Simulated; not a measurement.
ZnGeP2 (chalcopyrite)

```
ZnGeP2
1.0
   -2.71208     2.71208     5.35482
    2.71208    -2.71208     5.35482
    2.71208     2.71208    -5.35482
Zn Ge P
2 2 4
Direct
  0.75000   0.25000   0.50000
  0.00000   0.00000   0.00000
  0.25000   0.75000   0.50000
  0.50000   0.50000   0.00000
  0.12664   0.12500   0.50164
  0.62336   0.62500   0.49836
  0.37500   0.87336   0.99836
  0.87500   0.37664   0.00164
```

The slice is a (001) plane (indices of the conventional cell) through the point (0.875, 0.377, 0.002) (fractional), spanned by u = [101] and v = [011] in vectors of this cell: u (5.42 Å) and v (5.42 Å, at 90° to u). It covers one period; positions are fractions (u, v).

The numbers are results of PBEsol (plane waves to 420 eV, PAW, scalar-relativistic), not measurements. k mesh 9×9×9. Inside the PAW spheres the values are not all-electron values, and peaks at nuclei hang on which shells count as valence. Relaxed ZnGeP2 has the space group of a phase filed in the COD or a table of measured cells, and wasn't matched to it further. The PAW data are the program's earlier set. ZnGeP2 was relaxed with its symmetry unable to fall.

**Question.** Predict the map of the density of the lowest conduction band (whole band as if filled, smooth part) on the slice.

**Answer.** 
| v \ u | 0.00 | 0.09 | 0.19 | 0.28 | 0.38 | 0.47 | 0.56 | 0.66 | 0.75 | 0.84 | 0.94 |
|---|---|---|---|---|---|---|---|---|---|---|---|
| 0.88 | 0.015 | 0.019 | 0.013 | 0.008 | 0.007 | 0.006 | 0.006 | 0.007 | 0.009 | 0.015 | 0.018 |
| 0.75 | 0.008 | 0.008 | 0.008 | 0.008 | 0.008 | 0.008 | 0.008 | 0.008 | 0.008 | 0.008 | 0.008 |
| 0.62 | 0.006 | 0.007 | 0.007 | 0.011 | 0.017 | 0.016 | 0.018 | 0.015 | 0.009 | 0.007 | 0.006 |
| 0.50 | 0.006 | 0.006 | 0.007 | 0.012 | 0.029 | 0.004 | 0.015 | 0.024 | 0.009 | 0.006 | 0.006 |
| 0.38 | 0.007 | 0.007 | 0.006 | 0.006 | 0.026 | 0.061 | 0.052 | 0.015 | 0.005 | 0.007 | 0.007 |
| 0.25 | 0.014 | 0.010 | 0.006 | 0.006 | 0.008 | 0.014 | 0.012 | 0.007 | 0.006 | 0.007 | 0.012 |
| 0.12 | 0.064 | 0.038 | 0.009 | 0.006 | 0.007 | 0.007 | 0.007 | 0.007 | 0.005 | 0.015 | 0.051 |
| 0.00 | 0.001 | 0.026 | 0.017 | 0.007 | 0.006 | 0.006 | 0.006 | 0.006 | 0.009 | 0.024 | 0.015 |

Values: density of the lowest conduction band (whole band as if filled, smooth part) in e/Å³.
